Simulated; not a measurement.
An unnamed-code run. Input:

Unnamed-code input:
```yaml
crystal:
  lattice:
    - [2.7121120366, 0.0, 0.0]
    - [-1.3560560183, 2.3487579216, 0.0]
    - [0.0, 0.0, 8.6541364864]
  atoms:
    - { symbol: Tc, position: [0.0, 0.0, 0.0] }
    - { symbol: Tc, position: [0.0, 0.0, 0.5] }
    - { symbol: Tc, position: [0.3333333333, 0.6666666667, 0.25] }
    - { symbol: Tc, position: [0.6666666667, 0.3333333333, 0.75] }
kpoints:
  mp_grid: { grid: [17, 17, 5] }
basis: { xc_grid: 2 }
hamiltonian:
  xc: lda
  pseudopotentials: { kind: paw }
scf:
  occupations: { method: gaussian, width: 0.1 }
relax:
  f_tol: 0.01
  max_steps: 60
  cell: { stress_tol: 0.015 }
output: { eigenvalues: true }
```

Output (shortened):

```
Relaxation: its limit of steps is 60 (relax.max_steps)
Pseudopotentials: kind: paw
Pseudopotential: Tc, paw, valence charge 15
Functional definition: SPW92
Crystal: 4 atoms, lattice volume = 55.128 Å³
Basis set: ecut = 500 eV, 1375 PW (Γ), exchange–correlation on 40×40×128 points (8 copies of the dense FFT grid, shifted against one another)
Bands: 36, of which v1, the nominal top of the filled ones, is band 30 counted from 1 (29 counted from 0)
Symmetry: 24 space group operations
Space group: P63/mmc (ITA 194), of the structure as read, at distance tolerance 3.8e-5 Å
k-points: 99 of 1445
PAW frozen core: Tc, regenerated for the run's functional, and the local potential with it
Initial density: superposition of atomic densities (chi_scale 0.1, normalization cell)
Initial wavefunctions: pseudopotential atomic-orbital guess
Eigensolver: davidson
Functional: x = slater, c = lda
all-band conjugate gradients solve this SCF's bands
SCF 1 converged in 7 iterations: F = -21125.120059 eV  dr2 = 1.01e-8
relax step   1: F+E_penalty+E_count = -21125.12005875 eV  Δ(F+E_penalty+E_count) = +0.000e0 eV  max|allowed force component| = 1.735e-17 eV/Å  Δτ_max = 0.0000 Å  P = -0.035 GPa  Ω = 55.128 Å³  (7 SCF iters, dr2 threshold 1.00e-7 eV, accepted)
density extrapolation: transplant  |δρ|_rms = 3.533e-2 e/Å³  SAD shift = 5.538e-3 e/Å³
Crystal: 4 atoms, lattice volume = 55.096 Å³
Initial density: handed on by an earlier stage of this run
Initial wavefunctions: those handed on with the density
SCF 2 converged in 6 iterations: F = -21125.120260 eV  dr2 = 9.46e-12
relax step   2: F+E_penalty+E_count = -21125.12026048 eV  Δ(F+E_penalty+E_count) = -2.017e-4 eV  max|allowed force component| = 1.084e-17 eV/Å  Δτ_max = 0.0000 Å  P = +0.151 GPa  Ω = 55.096 Å³  energy of the carried Pulay correction = +1.572e-5 eV  (6 SCF …
density extrapolation: transplant  |δρ|_rms = 3.540e-2 e/Å³  SAD shift = 2.343e-3 e/Å³
Crystal: 4 atoms, lattice volume = 55.125 Å³
SCF 3 converged in 6 iterations: F = -21125.120438 eV  dr2 = 1.98e-12
relax step   3: F+E_penalty+E_count = -21125.12043842 eV  Δ(F+E_penalty+E_count) = -1.779e-4 eV  max|allowed force component| = 6.939e-18 eV/Å  Δτ_max = 0.0000 Å  P = -0.025 GPa  Ω = 55.125 Å³  energy of the carried Pulay correction = +2.150e-6 eV  (6 SCF …
density extrapolation: transplant  |δρ|_rms = 3.536e-2 e/Å³  SAD shift = 1.323e-4 e/Å³
Crystal: 4 atoms, lattice volume = 55.120 Å³
SCF 4 converged in 7 iterations: F = -21125.120441 eV  dr2 = 3.43e-16
relax step   4: F+E_penalty+E_count = -21125.12044102 eV  Δ(F+E_penalty+E_count) = -2.599e-6 eV  max|allowed force component| = 2.602e-18 eV/Å  Δτ_max = 0.0000 Å  P = +0.006 GPa  Ω = 55.120 Å³  energy of the carried Pulay correction = +4.436e-6 eV  (7 SCF …
Crystal: 4 atoms, lattice volume = 55.120 Å³
Initial wavefunctions: pseudopotential atomic-orbital guess (no wavefunctions were taken with the density)
SCF 5 converged in 8 iterations: F = -21125.120436 eV  dr2 = 5.68e-18
relax step   5: F+E_penalty+E_count = -21125.12043557 eV  Δ(F+E_penalty+E_count) = +5.443e-6 eV  max|allowed force component| = 1.735e-18 eV/Å  Δτ_max = 0.0000 Å  P = +0.006 GPa  Ω = 55.120 Å³  stress off target by 1.11e-2 GPa  SCF on the basis re-selected at …
SCF converged after 8 iterations
Stability not checked: this state was not tested for a lower state beside it, because too few of the mixer's solves of this state at the end of the SCF gave a …
Free energy (F): -21125.120436 eV
Harris-Foulkes:  -21125.120436 eV  (|F-HF|=3.64e-12)
Internal energy: -21125.105334 eV  (E = F + TS)
E sigma→0 (E₀):  -21125.112885 eV
Entropy (-TS):   -0.015102 eV (-3.775 meV/atom)
Fermi energy:    23.171707 eV
--- Per-component energies (eV) ---
  E_band       = -150.832414
  E_kinetic    = 2498.685726
  E_local      = -4624.116458  (includes V_loc(G=0)·N_el)
  E_nonlocal   = 1172.356978
  E_hartree    = 1240.112544
  E_xc         = -953.191144
  E_vxc        = -1179.421316  (∫ρ·V_xc dr)
  E_paw        = -12655.151242  (= ΣΔE_a)
  E_vpaw       = -498.562454  (= ΣTr[D̂ρ^β])
  E_aug_tail   = 0.000022  (compensation charges beyond the density's cutoff)
  E_ewald      = -7805.848644
  E_core_change = 2.046884  (= ΣΔE_core)
  E_smearing   = -0.015102  (= −TS)
  E_closure    = 0.000000  (closes the sum)
  Σ components = -21125.120436   (vs F -21125.120436, Δ=0.00e0)
--- Forces (eV/Å), atoms counted from 1 ---
  atom   1  Tc     0.00000000     0.00000000     0.00000000
  atom   2  Tc     0.00000000     0.00000000     0.00000000
  atom   3  Tc     0.00000000     0.00000000     0.00000000
  atom   4  Tc     0.00000000     0.00000000     0.00000000
  max |Σ_I F_I| component: 2.89e-19 eV/Å
--- Stress (GPa, compression-positive) ---
        0.003251       0.000000       0.000000
        0.000000       0.003251       0.000000
        0.000000       0.000000       0.011099
  P = ⅓ Tr σ = 0.0059 GPa (0.059 kbar)
  The stress holds the Pulay correction. Without it, at fixed plane waves, as pw.x and ABINIT print it: P = -0.0672 GPa
  The stress includes an estimate of the error left by incomplete SCF convergence (largest component 0.0000 GPa).
--- Band table (eV; the first three rows and the last of 99) ---
  k-point 0: bands = ["-43.5930", "-43.4716", "-43.4282", "-43.3033", "-16.3709", "-15.6778", "-15.5830", "-15.0949", "-15.0949", "-14.9935", "-14.9935", "-14.9844", "-14.9844", "-14.8812", "-14.8812", "-14.8423", "15.5954", "17.4119", "17.5226", "17.5638", …
  k-point 1: bands = ["-43.5863", "-43.4990", "-43.4005", "-43.3104", "-16.3358", "-15.8681", "-15.3882", "-15.0897", "-15.0897", "-15.0221", "-15.0221", "-14.9555", "-14.9555", "-14.8865", "-14.8865", "-14.8820", "15.7115", "17.1058", "17.4482", "17.7095", …
  k-point 2: bands = ["-43.5667", "-43.5362", "-43.3623", "-43.3309", "-16.2333", "-16.0724", "-15.1720", "-15.0748", "-15.0748", "-15.0515", "-15.0515", "-14.9964", "-14.9257", "-14.9257", "-14.9019", "-14.9019", "16.0451", "16.5458", "17.5455", "17.6627", …
  k-point 98: bands = ["-43.2902", "-43.2896", "-43.2435", "-43.2429", "-16.0252", "-16.0198", "-15.9619", "-15.8942", "-15.7526", "-15.7218", "-15.6572", "-15.6046", "-15.2818", "-15.2535", "-15.2155", "-15.1545", "18.3658", "18.3985", "19.1878", "19.2901", …
  band table: 36 of 36 bands, residual norms ≤ 1.0e-3 eV
--- Relaxed structure (4 steps of the walk, 4 accepted, 1 SCFs on fresh bases) ---
  F+E_penalty+E_count = -21125.12043557 eV   max|allowed force component| = 1.735e-18 eV/Å   (the final SCF, on the basis selected at the relaxed cell)
to start a new deck from the relaxed geometry:
  cell:  # Å, volume = 55.1195 Å³
    - [2.7094580294419846, 0.0, 0.0]
    - [-1.3547290147209923, 2.346459483984484, 0.0]
    - [-1.3352181532686896e-19, 0.0, 8.669821160346219]
  atoms:
    - { symbol: Tc, position: [0.0, 0.0, 0.0] }
    - { symbol: Tc, position: [0.0, 0.0, 0.5] }
    - { symbol: Tc, position: [0.3333333333333333, 0.6666666666666667, 0.25] }
    - { symbol: Tc, position: [0.6666666666666667, 0.3333333333333333, 0.7500000000000001] }
```

Cost: very roughly 50 core-seconds on shared cores.

Space group P6_3/mmc (dhcp (α-La type)). The first step of the workflow began from a Materials Project structure, measured or hypothetical. Its sites differ from those of the usual phase in this space group: another stacking or structure type. The LDA relaxation kept the symmetry of its start; whether a distortion lowers the energy is not shown. No spin polarisation was allowed. Spin–orbit coupling is left out wherever it is not named.

Potentials: the later of the program's two PAW sets.

The unnamed code is a plane-wave DFT program.
